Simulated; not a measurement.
## How far is this Mg5NiSe6 from the hull?

Computed with DFT PBE, scalar-relativistic, plane waves, PAW. All cells share a 420 eV cutoff and Γ-centred k meshes spaced at most about 0.3 Å⁻¹ (about 0.25 or finer for metals, 2π included). Spin is collinear in cells that carry moments; the others ran without spin or lost their moments.

Energies over the elements count from the elements' standard structures at the same level, with no fitted energy shifts.

All energies are static (0 K, no zero-point motion). No Hubbard U is applied to the 3d shell of Ni. The reference form of Se is held partly by dispersion forces, which this level lacks. Another magnetic order may lie lower.


The candidate was reached from: Mg and Ni ordered on nickel arsenide sites.

```cif
data_structure
_symmetry_space_group_name_H-M 'R-3:H'
_symmetry_Int_Tables_number 148
_cell_length_a 6.6499
_cell_length_b 6.6499
_cell_length_c 19.0259
_cell_angle_alpha 90.000
_cell_angle_beta 90.000
_cell_angle_gamma 120.000
_cell_volume 728.62
loop_
_atom_site_label
_atom_site_type_symbol
_atom_site_symmetry_multiplicity
_atom_site_Wyckoff_symbol
_atom_site_fract_x
_atom_site_fract_y
_atom_site_fract_z
_atom_site_occupancy
Mg1 Mg 6 c 0.33333 0.66667 0.00068 1
Mg2 Mg 3 a 0.00000 0.00000 0.00000 1
Mg3 Mg 6 c 0.66667 0.33333 0.16636 1
Ni1 Ni 3 b 0.33333 0.66667 0.16667 1
Se1 Se 18 f 0.65834 0.99035 0.08583 1
```

Q: Is it stable, and against what?

A: Not stable. Its formation energy is -1.001 eV/atom. The lowest competing mixture at this composition is this:

```
 phase       space group             source  share of atoms  ΔE_f (eV/atom)
  MgSe  P6_3mc (No. 186)  Materials Project          0.8333          -1.261
Ni3Se2     R32 (No. 155)                COD          0.0694          -0.263
Ni3Se4   Fd-3m (No. 227)  Materials Project          0.0972          -0.307
```

The mixture lies at -1.099 eV/atom, and the candidate lies at least 98 meV/atom above it. The candidate matches no cell in the subsets of the Crystallography Open Database and the Materials Project at hand. Whether it is a true minimum wasn't tested by phonons. It carries parallel moments up to 1.3 μB.
